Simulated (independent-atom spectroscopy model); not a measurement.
Model calculation of the specular X-ray reflectivity by Parratt recursion with Névot-Croce roughness and Henke factors; no beam divergence or background; θ is the grazing angle of incidence, not 2θ. Photon energy 17479.3 eV (λ = 0.7093 Å).

Problem. A film of W lies on GaN (density 6.15 g/cm³, roughness 0.51 nm). What thickness, density and surface roughness give this curve?

```csv
θ (°),log₁₀ R
0.06,-0.02
0.07,-0.02
0.08,-0.03
0.09,-0.03
0.1,-0.04
0.11,-0.04
0.12,-0.04
0.13,-0.05
0.14,-0.06
0.15,-0.06
0.16,-0.07
0.17,-0.08
0.18,-0.09
0.19,-0.10
0.2,-0.11
0.21,-0.13
0.22,-0.16
0.23,-0.20
0.24,-0.28
0.25,-0.44
0.26,-0.60
0.27,-0.78
0.28,-0.99
0.29,-0.96
0.3,-1.07
0.31,-1.35
0.32,-1.40
0.33,-1.29
0.34,-1.36
0.35,-1.64
0.36,-1.83
0.37,-1.67
0.38,-1.58
0.39,-1.70
0.4,-1.99
0.41,-2.16
0.42,-1.97
0.43,-1.86
0.44,-1.92
0.45,-2.18
0.46,-2.45
0.47,-2.33
0.48,-2.14
0.49,-2.11
0.5,-2.27
0.51,-2.56
0.52,-2.70
0.53,-2.49
0.54,-2.34
0.55,-2.36
```

Solution. The curve was made with thickness 31.3 nm, density 17.01 g/cm³ and roughness 0.22 nm. In a fit the fringe spacing fixes the thickness, the fringe contrast, and the critical angle where the film's is the higher one, the density, and the decay at high angle the roughness. Three successive clear minima on this grid, from 0.41° to 0.52°, give λ/(2Δsin θ) ≈ 37 nm without a refraction correction.
